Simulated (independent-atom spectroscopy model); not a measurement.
# X-ray reflectivity of AlN / SrTiO₃

Calculated: specular X-ray reflectivity by Parratt recursion with Névot-Croce roughness and Henke factors; no beam divergence or background; θ is the grazing angle of incidence, not 2θ. Photon energy 8047.8 eV; layers from the top.

```tsv
layer	density (g/cm³)	thickness (nm)	roughness of its top (nm)
AlN	2.95	45	0.12
SrTiO₃	5.12	substrate	0.63
```

(θ (°), log₁₀ R): (0.070, 0.00), (0.090, 0.00), (0.110, -0.01), (0.130, -0.01), (0.150, -0.01), (0.170, -0.01), (0.190, -0.01), (0.210, -0.02), (0.230, -0.03), (0.250, -0.09), (0.270, -0.16), (0.290, -0.32), (0.310, -0.32), (0.330, -0.74), (0.350, -2.89), (0.370, -1.28), (0.390, -1.24), (0.410, -1.86), (0.430, -2.75), (0.450, -1.76), (0.470, -1.72), (0.490, -2.22), (0.510, -3.26), (0.530, -2.24), (0.550, -2.06), (0.570, -2.35), (0.590, -3.30), (0.610, -2.81), (0.630, -2.40), (0.650, -2.47), (0.670, -2.99), (0.690, -3.54), (0.710, -2.82), (0.730, -2.66), (0.750, -2.88), (0.770, -3.59), (0.790, -3.42), (0.810, -2.96), (0.830, -2.93), (0.850, -3.28)

The reflectivity stays below one half from 0.29° on. Away from its ends the grid shows 6 minima deeper than 0.02 in log₁₀ R, and log₁₀ R is -3.3 at 0.85°.
